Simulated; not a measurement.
CrN:
```cif
data_CrN
_chemical_formula_sum 'Cr1 N1'
_space_group_name_H-M_alt 'P-6m2'
_space_group_IT_number 187
_space_group_name_Hall 'P -6 2'
_cell_length_a 2.63325
_cell_length_b 2.63325
_cell_length_c 2.55791
_cell_angle_alpha 90.000
_cell_angle_beta 90.000
_cell_angle_gamma 120.000
loop_
_atom_site_label
_atom_site_type_symbol
_atom_site_symmetry_multiplicity
_atom_site_Wyckoff_symbol
_atom_site_fract_x
_atom_site_fract_y
_atom_site_fract_z
_atom_site_occupancy
Cr1 Cr 1 f 0.66667 0.33333 0.50000 1
N1 N 1 c 0.33333 0.66667 0.00000 1
```

Relaxed at zero pressure with plane-wave PAW HSE06.

**Question.** The volume is lowered by 3 % and shape and atoms relax at that volume. What pressure results, and how do the axes share the change?

**Answer.** 13.5 GPa; a -1.1 %, b -1.1 %, c -0.8 %; the energy rises by 9 meV/atom.

**Question.** Give the new structure.

**Answer.** 
Space group P-6m2 (No. 187); a = b = 2.6040 Å, c = 2.5373 Å, α = β = 90.00°, γ = 120.00°

| atom | site | symmetry | x | y | z |
|---|---|---|---|---|---|
| Cr | 1f | -6m2 | 0.6667 | 0.3333 | 0.5000 |
| N | 1c | -6m2 | 0.3333 | 0.6667 | 0.0000 |

The phase is kept; no other phase was compared at this pressure.

The first step of the workflow began from a Materials Project structure, measured or hypothetical; the Crystallography Open Database copy checked does not list it. COD files the formula under space group No. 225, so this cell is another polymorph or a model. Its standing as an ambient phase is unchecked. Symmetry was held in the HSE06 relaxation; its stability against distortions is not shown here. The workflow began spin-polarised and lost its moments; the HSE06 results here are for the non-magnetic state, and no magnetic state was compared under HSE06. The cell computed holds one magnetic atom, so no antiferromagnetic order was within reach. The hybrid run found no gap, on a 10 × 10 × 9 k-mesh.

Potentials: the later of the program's two PAW sets.
